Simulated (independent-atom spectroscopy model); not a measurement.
## X-ray reflectivity of MgF₂ / Ag / Al₂O₃

Model calculation of the specular X-ray reflectivity by Parratt recursion with Névot-Croce roughness and Henke factors; no beam divergence or background; θ is the grazing angle of incidence, not 2θ. Photon energy 17479.3 eV; layers from the top.

| layer | density (g/cm³) | thickness (nm) | roughness of its top (nm) |
| --- | --- | --- | --- |
| MgF₂ | 2.81 | 3.81 | 0.4 |
| Ag | 10.33 | 6.58 | 0.94 |
| Al₂O₃ | 3.95 | substrate | 0.86 |

```tsv
θ (°)	log₁₀ R
0.09	-0.01
0.13	-0.02
0.17	-0.19
0.21	-0.55
0.25	-1.17
0.29	-1.89
0.33	-2.55
0.37	-3.56
0.41	-3.79
0.45	-3.06
0.49	-2.97
0.53	-3.17
0.57	-3.64
0.61	-4.44
0.65	-4.55
0.69	-4.39
0.73	-4.61
0.77	-5.26
0.81	-5.85
0.85	-5.32
0.89	-5.24
0.93	-5.41
0.97	-5.67
1.01	-5.76
1.05	-5.78
1.09	-5.87
1.13	-6.05
1.17	-6.24
1.21	-6.36
1.25	-6.45
1.29	-6.57
1.33	-6.71
1.37	-6.84
1.41	-6.95
1.45	-7.07
1.49	-7.20
1.53	-7.33
1.57	-7.45
1.61	-7.58
1.65	-7.71
1.69	-7.84
1.73	-7.97
1.77	-8.11
1.81	-8.24
1.85	-8.37
1.89	-8.51
1.93	-8.65
1.97	-8.79
2.01	-8.93
```

The reflectivity stays below one half from 0.21° on. Away from its ends the grid shows 3 minima deeper than 0.02 in log₁₀ R, and log₁₀ R is -8.9 at 2.01°.
